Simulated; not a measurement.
According to LDA in a plane-wave PAW code, MgSe in the zinc blende structure (F-43m) relaxes to a = 5.871 Å. Mg has 4 nearest neighbours from 2.54 Å (tetrahedral); Se has 4 nearest neighbours from 2.54 Å (tetrahedral). Against the elements it lies at -1.24 eV/atom, with no fitted shifts.

It is gapped at this level: 2.55 eV (direct). The valence maximum lies at Γ and the conduction minimum at Γ. The electron mass is 0.18 mₑ (isotropic).

The bulk modulus is 50.8 GPa.

The first step of the workflow began from a Materials Project structure, measured or hypothetical; the Crystallography Open Database copy checked does not list it. COD files the formula under space group No. 225. Its standing as an ambient phase is unchecked. The LDA relaxation kept the symmetry of its start; its stability against distortions is not shown here. The references are the lowest solids computed at this level, not always the standard phases. Spin–orbit coupling is left out wherever it is not named.

Potentials: the later of the program's two PAW sets.
